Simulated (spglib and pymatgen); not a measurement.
```
YGa2
1.0
    4.17397     0.00000     0.00000
   -2.08698     3.61476     0.00000
    0.00000     0.00000     4.14751
Y Ga
1 2
Direct
  0.00000   0.00000   0.00000
  0.33333   0.66667   0.50000
  0.66667   0.33333   0.50000
```

**Question.** Reduce this cell to its standard setting and name the space group.

**Answer.** Hexagonal, point group 6/mmm, Pearson symbol hP3; the primitive cell holds 3 atoms. Sites, in one of the equivalent choices of origin:

Space group P6/mmm (No. 191); a = b = 4.1740 Å, c = 4.1475 Å, α = β = 90.00°, γ = 120.00°

```json
[
 {"atom": "Y", "site": "1a", "symmetry": "6/mmm", "x": "0.0000", "y": "0.0000", "z": "0.0000"},
 {"atom": "Ga", "site": "2d", "symmetry": "-6m2", "x": "0.3333", "y": "0.6667", "z": "0.5000"}
]
```

Coordinates from mp-1914 of the Materials Project (computed, not measured). By spglib and pymatgen, symprec 0.01 Å.
